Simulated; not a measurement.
# Ba3CaTa2O9: reading a single point

```yaml
crystal:
  lattice:
    - [2.93707, 5.08716, 0.00000]
    - [-2.93707, 5.08716, 0.00000]
    - [0.00000, 0.00000, 7.37477]
  atoms:
    - { symbol: Ta, position: [0.33330, 0.33340, 0.16670] }
    - { symbol: Ta, position: [0.66670, 0.66660, 0.83330] }
    - { symbol: O, position: [0.16670, 0.66660, 0.33330] }
    - { symbol: O, position: [0.16670, 0.16670, 0.33330] }
    - { symbol: O, position: [0.66660, 0.16670, 0.33330] }
    - { symbol: O, position: [0.83330, 0.33340, 0.66670] }
    - { symbol: O, position: [0.33340, 0.83330, 0.66670] }
    - { symbol: O, position: [0.83330, 0.83330, 0.66670] }
    - { symbol: Ca, position: [0.00000, 0.00000, 0.50000] }
    - { symbol: Ba, position: [0.00000, 0.00000, 0.00000] }
    - { symbol: O, position: [0.50000, 0.50000, 0.00000] }
    - { symbol: O, position: [0.00000, 0.50000, 0.00000] }
    - { symbol: O, position: [0.50000, 0.00000, 0.00000] }
    - { symbol: Ba, position: [0.33330, 0.33340, 0.66670] }
    - { symbol: Ba, position: [0.66670, 0.66660, 0.33330] }
```

Method: PBE, no spin polarisation; PAW, plane waves to 420 eV, 5×5×4 Γ-centred mesh, fermi-dirac occupations (width 0.1 eV), atoms fixed.

(1) What does the stress say?

(2) Is it stable against the elements?

(3) What is the band gap?

(4) What do density and ELF say about some of the short contacts?

Origin: a known structure type with other elements, at an estimated volume, so it need not be a known compound. Caveats: an odd or shifted mesh can miss the band edges, so this level's true gap may be smaller; atoms or cell far from equilibrium.

Run time, from a saved density: 31 s on 1 thread of Arm Neoverse V1, with other jobs on the host, peak memory 0.59 GiB. The time holds forces, stress, DOS, ELF.

## Answers

(1) The pressure is -1.9 GPa (compression positive), so with the atoms held at these fractions the cell would first shrink; the forces are large, so a full relaxation may end otherwise. The principal stresses -5.0, -0.4, -0.4 GPa differ, so its shape would change too.

(2) -2.85 eV an atom against the elements' usual phases (free molecules for gases, crystals otherwise, with no correction for O₂ or N₂), so it is bound against them; other compounds may still compete. Relaxing would lower it.

(3) The gap on the k mesh is 2.23 eV; the mesh may miss the band edges, so the true gap of this level can be smaller.

(4) Ta–O at 2.09 Å: least valence density 0.71 e/Å³ and ELF 0.29 there. O–Ca at 2.09 Å: least valence density 0.48 e/Å³ and ELF 0.14 there. Ba–O at 2.94 Å: least valence density 0.14 e/Å³ and ELF 0.08 there, a closed-shell (ionic or weak) contact. Both are smooth PAW fields, read partly inside the augmentation spheres.
